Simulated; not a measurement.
The slice is one period of a {100} plane through atoms; its size isn't given.

All values below come from PBEsol (plane waves to 420 eV, PAW, scalar-relativistic). These are valence fields of a PAW run, semicore shells included where kept as valence: close to a nucleus they are smooth pseudo fields.

```
|999988776644332222221111111111222222334466778899|
|998888775544332222221111111111222222334455778888|
|887777664433222222111111111111112222223344667777|
|666655443333222211111111111111111122223333445566|
|444444333322221111111111111111111111222233334444|
|333333222222111111111100000011111111112222223333|
|222222222211111111000000000000001111111122222222|
|222222221111111100000000000000000011111111222222|
|222222111111110000000000000000000000111111112222|
|221111111111110000000000000000000000111111111111|
|111111111111000000000000000000000000001111111111|
|111111111111000000000000000000000000001111111111|
|111111111111000000000000000000000000001111111111|
|221111111111110000000000000000000000111111111111|
|222222111111110000000000000000000000111111112222|
|222222221111111100000000000000000011111111222222|
|222222222211111111000000000000001111111122222222|
|333333222222111111111100000011111111112222223333|
|444444333322221111111111111111111111222233334444|
|666655443333222211111111111111111122223333445566|
|887777664433222222111111111111112222223344667777|
|998888775544332222221111111111222222334455778888|
|999988776644332222221111111111222222334466778899|
|999999886644332222222211111122222222334466889999|
```
Scale: ten equal steps from -1.51 (start of '0') to 1.55 (end of '9'), in the order '0123456789'. Values: log₁₀ of the valence density in e/Å³. The map has 24 points along u (two characters each, u = 0 at the left) and 24 along v (v = 0 in the bottom row). The scale is logarithmic, as a density can span decades between atoms and voids.

```
|xxx@*-..:--:::--:..-*@xx|
|xx@%+:..---:::---..:+%@x|
|@@%*-. .---:::---. .-*%@|
|#*+-. .:---:::---:. .-+*|
|--:. ..:--:::::--:.. .:-|
|... ..:--::...::--:.. ..|
|....::--::.....::--::...|
|::-----::... ...::-----:|
|------::..     ..::-----|
|-----::..       ..::----|
|::::::...       ...:::::|
|::::::..         ..:::::|
|::::::...       ...:::::|
|-----::..       ..::----|
|------::..     ..::-----|
|::-----::... ...::-----:|
|....::--::.....::--::...|
|... ..:--::...::--:.. ..|
|--:. ..:--:::::--:.. .:-|
|#*+-. .:---:::---:. .-+*|
|@@%*-. .---:::---. .-*%@|
|xx@%+:..---:::---..:+%@x|
|xxx@*-..:--:::--:..-*@xx|
|xxx@#-..:--:::--:..-#@xx|
```
Scale: ten equal steps from 0.11 (start of ' ') to 0.82 (end of '@'), in the order ' .:-=+*#%@'. Values: electron localisation function (ELF). The map has 24 points along u (one character each, u = 0 at the left) and 24 along v (v = 0 in the bottom row). Points within 0.5 Å of a nucleus are blanked (x), as the pseudised field means little there.

**Question.** Which relaxed crystal do these maps come from?
A) hypothetical Hf (diamond)
B) hypothetical Rh (diamond)
C) hypothetical Zr (diamond)

**Answer.** A, hypothetical Hf (diamond). Atoms on the slice: Hf at (0.00, 0.00)

All were relaxed with their symmetry unable to fall. Hf is run without spin polarisation. Hf was placed on the diamond prototype; in this space group it isn't among the measured cells at hand, so it is a hypothetical phase, unless it forms under other conditions; the measured ambient cells at hand have space group No. 194. Rh is run without spin polarisation. Rh was placed on the diamond prototype; in this space group it isn't among the measured cells at hand, so it is a hypothetical phase, unless it forms under other conditions; the measured ambient cells at hand have space group No. 225. Spin-orbit coupling is left out. Zr is run without spin polarisation. Zr was placed on the diamond prototype; in this space group it isn't among the measured cells at hand, so it is a hypothetical phase, unless it forms under other conditions; the measured ambient cells at hand have space group No. 194 (hcp); the bcc form, No. 229, is stable only at high temperature or high pressure.
